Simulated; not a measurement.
A run. Input:

Input:
```yaml
crystal:
  lattice:
    - [4.1042003219, 0.0, 0.0]
    - [0.0, 4.1042003219, 0.0]
    - [0.0, 0.0, 4.1042003219]
  atoms:
    - { symbol: Zr, position: [0.0, 0.0, 0.0] }
    - { symbol: Al, position: [0.0, 0.5, 0.5] }
    - { symbol: Al, position: [0.5, 0.0, 0.5] }
    - { symbol: Al, position: [0.5, 0.5, 0.0] }
kpoints:
  mp_grid: { grid: [10, 10, 10] }
hamiltonian:
  xc: pbe
  pseudopotentials: { kind: paw }
scf:
  occupations: { method: fermi_dirac, width: 0.1 }
phonons:
  method: dfpt
  response_accuracy: low
  eigenvectors: true
  rigid_motions: translations
```

Output (shortened):

```
Pseudopotential: Zr, paw, valence charge 12
Pseudopotential: Al, paw, valence charge 3
Functional definition: PBE
Crystal: 4 atoms, lattice volume = 69.133 Å³
Basis set: ecut = 420 eV, 1357 PW (Γ), exchange–correlation on 60×60×60 points (8 copies of the dense FFT grid, shifted against one another)
Bands: 15, of which v1, the nominal top of the filled ones, is band 11 counted from 1 (10 counted from 0)
Symmetry: 48 space group operations
k-points: 216 of 1000 (irreducible under 8 space group operations)
SCF iter   1: F=—  HF=-5798.222146 eV  |F-HF|=—  |Δ(HF+E_count)|=         —  Δρ=2.76e-3  dr2=1.24e-2  ethr=1.77e-3  ⟨swp⟩=5.6  Hψ=18890  notcnv=0
preconditioner: auto → Kerker (q_TF=auto, 2.237 Å⁻¹)
SCF iter   2: F=—  HF=-5798.220124 eV  |F-HF|=—  |Δ(HF+E_count)|=   2.02e-3  Δρ=1.32e-3  dr2=1.72e-3  ethr=5.92e-5  ⟨swp⟩=1.0  Hψ=4968  notcnv=0
SCF iter   3: F=—  HF=-5798.220026 eV  |F-HF|=—  |Δ(HF+E_count)|=   9.81e-5  Δρ=4.56e-4  dr2=1.28e-4  ethr=8.17e-6  ⟨swp⟩=2.2  Hψ=3992  notcnv=0
SCF iter   4: F=—  HF=-5798.220024 eV  |F-HF|=—  |Δ(HF+E_count)|=   2.14e-6  Δρ=5.55e-5  dr2=1.46e-6  ethr=6.10e-7  ⟨swp⟩=2.4  Hψ=5618  notcnv=0
SCF iter   5: F=—  HF=-5798.220024 eV  |F-HF|=—  |Δ(HF+E_count)|=   1.94e-7  Δρ=1.06e-5  dr2=7.65e-8  ethr=6.93e-9  ⟨swp⟩=1.6  Hψ=4036  notcnv=0
SCF iter   6: F=—  HF=-5798.220024 eV  |F-HF|=—  |Δ(HF+E_count)|=   9.59e-9  Δρ=1.78e-6  dr2=1.40e-9  ethr=3.64e-10  ⟨swp⟩=2.5  Hψ=4977  notcnv=0
SCF iter   7: F=—  HF=-5798.220024 eV  |F-HF|=—  |Δ(HF+E_count)|=  1.67e-10  Δρ=1.97e-7  dr2=1.90e-11  ethr=6.67e-12  ⟨swp⟩=2.5  Hψ=5728  notcnv=0
SCF iter   8: F=-5798.220024 eV  HF=-5798.220024 eV  |F-HF|=9.09e-13  |Δ(HF+E_count)|=    0.00e0  Δρ=3.67e-8  dr2=6.40e-13  ethr=1.00e-12  ⟨swp⟩=4.4  Hψ=11386  notcnv=0
SCF 1 converged in 8 iterations: F = -5798.220024 eV  dr2 = 6.40e-13
DFPT response loops at Γ: preconditioner auto → Kerker (q_TF=auto, 2.237 Å⁻¹) (partly filled bands, converged f_vac=0.000) …
SCF converged after 8 iterations
Free energy (F): -5798.220024 eV
Harris-Foulkes:  -5798.220024 eV  (|F-HF|=9.09e-13)
Internal energy: -5798.161134 eV  (E = F + TS)
E sigma→0 (E₀):  -5798.190579 eV
Entropy (-TS):   -0.058890 eV (-14.722 meV/atom)
Fermi energy:    10.718632 eV
--- Per-component energies (eV) ---
  E_band       = -87.196583
  E_kinetic    = 404.434398
  E_local      = -864.760335  (includes V_loc(G=0)·N_el)
  E_nonlocal   = 111.495517
  E_hartree    = 316.673604
  E_xc         = -282.256430
  E_vxc        = -279.741478  (∫ρ·V_xc dr)
  E_paw        = -4356.710171  (= ΣΔE_a)
  E_vpaw       = -91.971914  (= ΣTr[D̂ρ^β])
  E_aug_tail   = 0.000018  (compensation charges beyond the density's cutoff)
  E_ewald      = -1127.037734
  E_smearing   = -0.058890  (= −TS)
  E_closure    = 0.000000  (closes the sum)
  Σ components = -5798.220024   (vs F -5798.220024, Δ=0.00e0)
  [band-id]    e_kinetic+e_local+e_nonlocal+2·e_hartree+e_vxc+e_vpaw+e_augmentation_tail = -87.196587   (vs E_band -87.196583, Δ=-4.00e-6)
--- Band table (eV; the first three rows and the last of 216) ---
  k-point 0: bands = ["-38.1510", "-16.2627", "-16.2627", "-16.2627", "0.4272", "7.0964", "7.0964", "8.7495", "8.7495", "8.7495", "11.0177", "11.0177", "11.0177", "11.7718", "15.3018"]
  k-point 1: bands = ["-38.1508", "-16.2688", "-16.2622", "-16.2622", "0.5250", "6.6804", "7.1638", "8.6846", "8.6846", "8.9035", "11.0450", "11.0450", "11.0498", "12.1763", "14.2379"]
  k-point 2: bands = ["-38.1503", "-16.2847", "-16.2609", "-16.2609", "0.8144", "5.7612", "7.3579", "8.5207", "8.5207", "9.3402", "11.1374", "11.1416", "11.1416", "12.9735", "13.0807"]
  k-point 215: bands = ["-38.1447", "-16.3086", "-16.3086", "-16.3086", "5.2158", "5.2158", "5.2158", "6.0087", "7.7612", "7.7612", "7.7612", "11.4998", "12.7221", "12.7221", "14.9363"]
--- Phonons (Γ-DFPT): 3 representative perturbations + reference, on 216 of 1000 k-points (Σ response iterations 9) ---
  ASR residual: 5.973e-4 → 0.000e0 eV/Å²; symmetrization residual: 1.904e-5 eV/Å²
  ASR residual per site (eV/Å²): 5.97e-4 4.64e-5 4.64e-5 4.64e-5
  Γ frequencies (cm⁻¹): 0.00 0.00 0.00 207.06 207.06 207.06 273.05 273.05 273.05 319.01 319.01 319.01
  non-analytic LO–TO correction: not included (Born effective charges unavailable; polar crystals: no LO–TO splitting at Γ)
```

Cost: roughly 50 core-seconds on shared cores.

Space group Pm-3m (Cu3Au type). The workflow started from a Materials Project entry (that database holds measured and hypothetical structures alike); the Crystallography Open Database copy checked does not list it. COD files the formula under space group No. 139, so this cell is another polymorph or a model. With Zr and Al taken as one species the cell has the higher symmetry Fm-3m, so it may be an ordered model of a mixed-site phase. Whether it is the stable phase at ambient conditions was not checked. Symmetry was held in the PBE relaxation; phonons on a q-mesh show no instability. No spin polarisation was allowed. As this level gives no gap, phonon frequencies hold no LO–TO term and depend on the k-mesh and smearing (Fermi–Dirac, 0.1 eV here). Spin–orbit coupling is left out wherever it is not named.

Potentials: the later of the program's two PAW sets.

The program is a plane-wave DFT code.
